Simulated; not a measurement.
HfBN:
```xyz
3
Lattice="2.7259 0.0000 0.0000 -1.3630 2.3607 0.0000 0.0000 0.0000 4.8973" Properties=species:S:1:pos:R:3 pbc="T T T"
Hf     0.0000     0.0000     0.0000
B      0.0000     1.5738     2.4487
N      1.3630     0.7869     2.4487
```

Relaxed with PBEsol. Special points in fractions of this cell's reciprocal vectors: Γ (0.000, 0.000, 0.000); M (0.500, 0.000, 0.000); K (0.333, 0.333, 0.000); A (0.000, 0.000, 0.500); L (0.500, 0.000, 0.500); H (0.333, 0.333, 0.500).

Q: List the band energies nearest the Fermi level at these points for the unnamed program at the PBEsol level (PAW).

A: In eV from the Fermi level; about four levels below and three above (degenerate sets whole), none deeper than 8.9 eV; points with the same levels are listed once.

```tsv
k	below	above
Γ	-5.94 -5.50 -5.50 -0.27	1.62 1.62 4.89
M	-7.71 -6.70 -3.90 -1.62	1.54 2.63 3.63
K	-5.60 -3.36	0.37 0.47 2.10
A	-5.48 -5.48 -4.42	1.54 1.54 1.54
L	-5.77 -4.32 -1.94 -0.89	3.53 4.29 4.30
H	-4.98 -2.09 -0.01	0.02 1.13 1.37
```

Space group P-6m2. The start of the workflow was typed in or built on a structure type; neither database checked (COD, Materials Project) lists it. Whether it is the stable phase at ambient conditions was not checked. The cell was relaxed with PBEsol under the symmetry of its start. At this level the phase is dynamically unstable (imaginary phonons). The run is not spin-polarised. The volume moved by 28 % from the start of the relaxation. Scalar-relativistic: spin–orbit coupling is off unless named, which matters more the heavier the elements.

Potentials: the earlier of the program's two PAW sets. The files were generated under PBE; for other functionals the program regenerates the frozen cores, and for LDA and PBEsol the local potential too.
